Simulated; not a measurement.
### Question
Bulk modulus by a P(V) fit from PBE minus that from PBEsol (% of the latter), each on its own relaxed cell (plane waves, PAW; no spin–orbit coupling, no Hubbard U), over 12 phases of the class «sulfides, selenides and tellurides»: what sign and size do you expect?

### Answer
Mean -11 %, median -11 %, mean absolute 11 %; eight in ten lie between -15 and -5 %, and 0 % are above zero.

Some cases that may be named, with their rank among the 12 from the lowest: TePt, CsCl type -14 % (rank 3); ZnS, NiAs type -13 % (rank 4); TeMo, CsCl type -11 % (rank 7); MgS, rock salt -5 % (rank 11); BeS, wurtzite -4 % (rank 12).

The phases are those computed here, some of them not the lowest of their formula, not a balanced benchmark, and neither functional is the truth. Pairs that end in unlike spin orders or unlike minima (c/a over 6 % apart, 30 % for weakly bound crystals), magnets with 4f shells, solids of gases and phases set aside for tests are left out.

Typed or built starts, not in the databases checked: TePt, CsCl type; ZnS, NiAs type; TeMo, CsCl type; BeS, wurtzite. Not the usual ambient phase: ZnS, NiAs type; BeS, wurtzite (the usual one is zinc blende); TePt and TeMo, CsCl type (hypothetical cells). All cells were relaxed under the symmetry of their starts (and spin orders); stability against distortions was not tested throughout. Named crystals with no word on spin ran without spin polarisation. Scalar-relativistic: spin–orbit coupling is off unless named, which matters more the heavier the elements.

Potentials: the earlier of the program's two PAW sets. The files were generated under PBE; for other functionals the program regenerates the frozen cores, and for LDA and PBEsol the local potential too.

The program is a plane-wave DFT code.
